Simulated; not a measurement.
A starting guess for TeO2:

```xyz
3
Lattice="3.1056 0.0000 0.0000 -1.5528 2.6895 0.0000 0.0000 0.0000 5.0100" Properties=species:S:1:pos:R:3 pbc="T T T"
Te     0.0000     0.0000     0.0000
O      0.0000     1.7930     1.2625
O      1.5528     0.8965     3.7475
```

Question: What pressure and largest force component does r²SCAN in a plane-wave PAW code find here?

Answer: 18.6 GPa and 0.41 eV/Å.

Question: Cell and atoms are relaxed under the start's symmetry. What changes?

Answer: The volume grows by 12.2 % and the energy changes by -300 meV/atom; space group P-3m1. Structure at the end of this first relaxation, on a coarse k-mesh:
```xyz
3
Lattice="3.4570 0.0000 0.0000 -1.7285 2.9939 0.0000 0.0000 0.0000 4.5348" Properties=species:S:1:pos:R:3 pbc="T T T"
Te     0.0000     0.0000     0.0000
O      0.0000     1.9959     0.9680
O      1.7285     0.9980     3.5668
```

The cell is a constructed one: a structure type filled with these elements; neither database checked (COD, Materials Project) lists it. COD files the formula under space group No. 19, 61, 92, 136, so this cell is another polymorph or a model. Whether it is the stable phase at ambient conditions was not checked. The r²SCAN relaxation kept the symmetry of its start; its stability against distortions is not shown here. A crystal of weakly bound layers computed without a dispersion correction: the cell and the soft elastic constants depend strongly on that. Scalar-relativistic: spin–orbit coupling is off unless named, which matters more the heavier the elements.

Potentials: the later of the program's two PAW sets.
